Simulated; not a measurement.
Input:

CoPtW:
```
CELL_PARAMETERS angstrom
      2.73992     0.00000     0.00000
     -1.36996     2.37284     0.00000
      0.00000     0.00000     6.54855
ATOMIC_POSITIONS crystal
  Co 0.00000 0.00000 0.99568
  Pt 0.33333 0.66667 0.32729
  W  0.66667 0.33333 0.67703
```
The run is spin-polarised; directions of the spins, atom by atom: ↑ 0 0.

This is the r²SCAN-relaxed structure.

### Question
All from the unnamed program at the r²SCAN level (PAW), unless another level is named. Predict the density of states at the Fermi level.

### Answer
0.83 states/eV per atom (mean over ±0.08 eV).

### Question
What about the formation energy from the elements (no fitted shifts)?

### Answer
0.14 eV/atom.

Space group P3m1. The start of the workflow was typed in or built on a structure type; neither database checked (COD, Materials Project) lists it. Whether it is the stable phase at ambient conditions was not checked. Symmetry was held in the r²SCAN relaxation; its stability against distortions is not shown here. Magnetic state: ferromagnetic, the only order run, not a proven ground state. Other orbital occupations within this spin state were not tried. The references are the lowest solids computed at this level, not always the standard phases. Spin–orbit coupling is left out wherever it is not named.

Potentials: the later of the program's two PAW sets.
